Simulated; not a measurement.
A distorted cell of HgS (cinnabar type, space group P3_221):

```xyz
6
Lattice="4.4649 0.0000 0.0000 -2.2325 3.8667 0.0000 0.0000 0.0000 9.7582" Properties=species:S:1:pos:R:3 pbc="T T T"
Hg     3.4345     0.0000     6.5055
Hg    -1.7172     2.9743     3.2527
Hg     0.5152     0.8924     0.0000
S      1.8073     0.0000     1.6264
S     -0.9976     1.7280     8.1319
S      1.2348     2.1388     4.8791
```

Level of theory: PBE (plane waves to 420 eV, PAW, scalar-relativistic). k mesh 7×7×3 (Γ-centred), Fermi-Dirac smearing 0.05 eV. Energies are smeared free energies. Stress and pressure are positive under compression. HgS was relaxed with its symmetry unable to fall. Spin-orbit coupling is left out, though Hg is heavy. The relaxed volume of HgS is well above the measured one; the method has no dispersion term.

Task: Predict the force on every atom, in eV/Å.

Result: 
```csv
atom,Fx,Fy,Fz
Hg1,0.009,0.000,0.000
Hg2,-0.979,-0.416,0.857
Hg3,-0.979,0.416,-0.857
S4,1.885,0.000,0.000
S5,0.032,0.018,-0.011
S6,0.032,-0.018,0.011
```

Task: What is the stress tensor (GPa)?

Result: 
```
    2.1      0.0      0.0
    0.0      1.0     -1.4
    0.0     -1.4      2.8
```
The pressure, a third of the trace, is 2.0 GPa.

Task: In it atom 4 sits (-0.188, 0.000, 0.000) Å away from its relaxed site. What is its energy relative to the relaxed cell?

Result: 169 meV/cell.

(A displaced cell: forces are minus the slopes of the energy, force constants its curvatures, and phonons follow from these.)
